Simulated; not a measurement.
A: TiPbO$_{3}$ (tetragonal-perovskite type, space group P4mm), a = b = 3.842 Å, c = 4.487 Å, α = β = γ = 90.00°
B: Mg (hcp, Mg type), a = b = 3.173 Å, c = 5.182 Å, α = β = 90.00°, γ = 120.00°
C: SiS$_{2}$ (SiS2 type, space group Ibam), a = 5.802 Å, b = 9.896 Å, c = 5.545 Å, α = 90.00°, β = 90.00°, γ = 90.00°
D: CdGeAs2 (chalcopyrite), a = 5.9812 Å, b = 5.9812 Å, c = 11.2983 Å, α = 90.00°, β = 90.00°, γ = 90.00°

Scan: energy against volume (even scaling of the relaxed cell, atoms relaxed at each volume, symmetry kept). All come from one method, each on a k mesh of its own. All were relaxed with their symmetry unable to fall. Relaxed CdGeAs2 has the space group of a phase filed in the COD or a table of measured cells, and wasn't matched to it further. Spin-orbit coupling is left out. TiPbO3 is run without spin polarisation. Where atoms approach within three quarters of the sum of covalent radii the PAW spheres overlap much, and the results are unchecked.

Task: Put the candidates in order of bulk modulus at fixed cell shape (fitted), lowest first, for r2SCAN (plane waves to 500 eV, PAW, scalar-relativistic).

Result: C (17.4 GPa), B (39.6 GPa), D (61.3 GPa), A (105 GPa)

(A scan under strain: stresses follow from slopes of the energy per volume, elastic moduli from its curvatures.)
